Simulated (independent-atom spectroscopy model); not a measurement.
**Neutron scattering length density of TbGa**

Material: TbGa, density 7.868 g/cm³ (from a cell in the Crystallography Open Database). Calculated from tabulated bound coherent scattering lengths (real part) and cross sections, with absorption scaled as 1/v; nuclear scattering only.

Input settings:

```yaml
task: "neutron"
elements: ["Tb", "Ga"]
counts: [1, 1]
density: 7.868   # g/cm^3
wavelength: 1.798   # A
hydrogen: "none present"
```

Wavelength 1.798 Å.

```
Scattering length density                                : 3.03 × 10⁻⁶ Å⁻²
Critical q                                               : 0.0123 Å⁻¹
Absorption coefficient                                   : 0.542 cm⁻¹
Incoherent coefficient                                   : 0.00340 cm⁻¹
N × coherent cross section (no crystal structure)        : 0.280 cm⁻¹
1/e length, absorption and incoherent                    : 18.3 mm
X-ray scattering length density at Cu Kα (rₑNΣf₁, Henke) : 50.0 × 10⁻⁶ Å⁻²
```
